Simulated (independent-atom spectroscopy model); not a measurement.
# Electron backscattering and penetration of Nb₁₂Al₃Ga

Material: Nb₁₂Al₃Ga, density 7.465 g/cm³ (from a DFT-relaxed cell). Monte Carlo simulation with 6000 electron tracks, free-atom Dirac elastic cross sections and the Joy-Luo stopping power; no straggling, secondaries or channelling.

Beam tilt 0° from the normal.

```
beam (keV)  backscatter coefficient  mean exit energy / beam energy  depth holding 99 % of tracks (nm)  median deposition depth (nm)  radius holding 90 % of exits (nm)
         2                     0.35                            0.70                                 38                            11                                 17
         5                     0.35                            0.72                                140                            41                                 71
        15                     0.34                            0.71                                770                           230                                420
```

Run: 0.77 s of CPU time on 1 thread of Intel(R) Xeon(R) Processor @ 2.60GHz (shared host), peak memory 0.87 GiB.
